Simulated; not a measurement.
ScPd$_{3}$:
```xyz
4
Lattice="-1.9958 1.9958 3.8976 1.9958 -1.9958 3.8976 1.9958 1.9958 -3.8976" Properties=species:S:1:pos:R:3 pbc="T T T"
Pd     0.0000     0.0000     3.8976
Pd     0.0000     1.9958     1.9488
Pd     1.9958     0.0000     1.9488
Sc     0.0000     0.0000     0.0000
```

Relaxed with PBEsol. Special points in fractions of this cell's reciprocal vectors: Γ (0.000, 0.000, 0.000); X (0.000, 0.000, 0.500); P (0.250, 0.250, 0.250); N (0.000, 0.500, 0.000); M (0.500, 0.500, -0.500); S (0.316, 0.684, -0.316); S0 (-0.316, 0.316, 0.316); R (-0.131, 0.131, 0.500); G (0.500, 0.500, -0.131).

**Question.** List the band energies nearest the Fermi level at these points for PBEsol (plane waves, PAW).

**Answer.** In eV from the Fermi level; about four levels below and three above (degenerate sets whole), none deeper than 8.9 eV; points with the same levels are listed once.

| k | below | above |
|---|---|---|
| Γ | -1.68 -1.68 -1.61 -1.31 -0.96 | 0.01 2.39 2.52 |
| X | -1.53 -1.09 -0.97 -0.56 | 0.89 0.93 1.92 |
| P | -1.42 -1.42 -0.88 -0.75 -0.20 | 1.69 1.69 2.35 2.35 |
| N | -1.69 -1.55 -1.48 -0.55 | 0.06 0.67 1.79 |
| M | -0.88 -0.74 -0.74 -0.52 | 0.01 2.79 3.06 3.06 |
| S | -1.48 -1.48 -0.96 -0.79 -0.20 | 0.19 1.95 2.93 |
| R | -1.32 -0.93 -0.89 -0.52 | 0.11 0.21 1.93 |

Space group I4/mmm. A made-up cell: these elements were put on the sites of a structure type; neither database checked (COD, Materials Project) lists it. COD files the formula under space group No. 221. Its standing as an ambient phase is unchecked. Symmetry was held in the PBEsol relaxation; whether a distortion lowers the energy is not shown. The run is not spin-polarised. Spin–orbit coupling is left out wherever it is not named.

Potentials: the earlier of the program's two PAW sets. The files were generated under PBE; for other functionals the program regenerates the frozen cores, and for LDA and PBEsol the local potential too.
